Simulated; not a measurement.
SiO2 in space group P3_121 (No. 152; Si on 3a, O on 6c) under volume change, PBEsol in a plane-wave PAW code, shape and atoms relaxed at each volume.

| V (Å³/atom) | E − E(relaxed) (meV/atom) | P (GPa) | gap on the k-mesh (eV) |
|---|---|---|---|
| 11.672 | … | … | … |
| 12.057 | 5.3 | 2.34 | 5.89 |
| 12.442 | 1.2 | 1.05 | 5.80 |
| 12.826 | 0.0 | 0.00 | 5.73 |
| 13.211 | 1.1 | -0.86 | 5.66 |
| 13.596 | 4.0 | -1.62 | 5.59 |
| 13.981 | … | … | … |

Complete the blanks.


- 11.672, E − E(relaxed) (meV/atom): 12.7
- 11.672, P (GPa): 3.91
- 11.672, gap on the k-mesh (eV): 5.98
- 13.981, E − E(relaxed) (meV/atom): 8.3
- 13.981, P (GPa): -2.09
- 13.981, gap on the k-mesh (eV): 5.49

What does a third-order Birch–Murnaghan fit give for V₀, B₀ and B′?

V₀ = 12.82 Å³/atom, B₀ = 31.6 GPa, B′ = 5.8.

How does the gap respond to pressure, averaged over the whole volume range of the table?

dE_g/d ln V ≈ -2.7 eV, so dE_g/dP = −(dE_g/d ln V)/B₀ ≈ 84 meV/GPa (for the gap sampled on this mesh).

The cell was relaxed with PBEsol under the symmetry of its start.

Potentials: the earlier of the program's two PAW sets. The files were generated under PBE; for other functionals the program regenerates the frozen cores, and for LDA and PBEsol the local potential too.
